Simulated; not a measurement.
SnS:
```cif
data_S4Sn4
_chemical_formula_sum 'Sn4 S4'
_space_group_name_H-M_alt 'Pnma'
_space_group_IT_number 62
_space_group_name_Hall '-P 2ac 2n'
_cell_length_a 11.41056
_cell_length_b 3.95954
_cell_length_c 4.52712
_cell_angle_alpha 90.000
_cell_angle_beta 90.000
_cell_angle_gamma 90.000
loop_
_space_group_symop_operation_xyz
  'x, y, z'
  '-x, -y, -z'
  '-x+1/2, -y, z+1/2'
  'x+1/2, y, -z+1/2'
  'x+1/2, -y+1/2, -z+1/2'
  '-x+1/2, y+1/2, z+1/2'
  '-x, y+1/2, -z'
  'x, -y+1/2, z'
loop_
_atom_site_label
_atom_site_type_symbol
_atom_site_symmetry_multiplicity
_atom_site_Wyckoff_symbol
_atom_site_fract_x
_atom_site_fract_y
_atom_site_fract_z
_atom_site_occupancy
Sn1 Sn 4 c 0.12256 0.25000 0.13883 1
S1 S 4 c 0.34804 0.25000 0.01773 1
```

Relaxed with r²SCAN+D4.

Question: Tabulate the valence density and the electron localisation function along the shortest Sn–S contact (2.63 Å), DFT-r²SCAN+D4 with PAW potentials.

Answer: 

| distance from Sn (Å) | density (e/Å³) | ELF |
|---|---|---|
| 0.26 | 10.18 | 0.00 |
| 0.39 | 7.66 | 0.01 |
| 0.53 | 5.05 | 0.06 |
| 0.66 | 2.85 | 0.15 |
| 0.79 | 1.37 | 0.23 |
| 0.92 | 0.66 | 0.25 |
| 1.05 | 0.44 | 0.26 |
| 1.18 | 0.39 | 0.34 |
| 1.32 | 0.39 | 0.51 |
| 1.45 | 0.46 | 0.70 |
| 1.58 | 0.58 | 0.82 |
| 1.71 | 0.76 | 0.87 |
| 1.84 | 0.98 | 0.87 |
| 1.97 | 1.14 | 0.82 |
| 2.10 | 1.14 | 0.63 |
| 2.24 | 0.90 | 0.28 |
| 2.37 | 0.53 | 0.03 |

The density is the valence pseudo-density with augmentation charge, so density and ELF within about 1 Å of a nucleus are not all-electron values.

The cell was relaxed with r²SCAN+D4 under the symmetry of its start; of distortions, only those at the zone centre were tested. Scalar-relativistic: spin–orbit coupling is off unless named, which matters more the heavier the elements.

Potentials: the earlier of the program's two PAW sets.
